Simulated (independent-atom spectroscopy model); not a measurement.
Monte Carlo simulation with 6000 electron tracks, free-atom Dirac elastic cross sections and the Joy-Luo stopping power; no straggling, secondaries or channelling. Densities come from database cells, mostly DFT-relaxed, and some compounds are hypothetical. Beam energy 50 keV, normal incidence.

```csv
material,density (g/cm³),backscatter coefficient,depth holding 99 % of tracks (nm)
DyNi₁₂B₆,8.064,0.32,5000
Yb₂Ge₆Pt,8.62,0.41,5000
Ce₄ZrO₁₀,6.814,0.37,6100
Ba₂CoSi₂O₇,4.39,0.31,9600
TlGeCl₃,4.215,0.40,10000
B₂Pb₂O₅,7.063,0.45,6000
Y₂SnAu₂,9.561,0.45,4500
Pr₃CoGe₂,6.937,0.41,6000
```

Run times: 8 timed runs behind this (inputs of 5 to 27 atoms) took 1.4 to 3.1 s of wall time each (median 2.2 s), on one thread of Intel Xeon at 2.6 GHz (Ice Lake). The hosts were shared, so the times are rough.
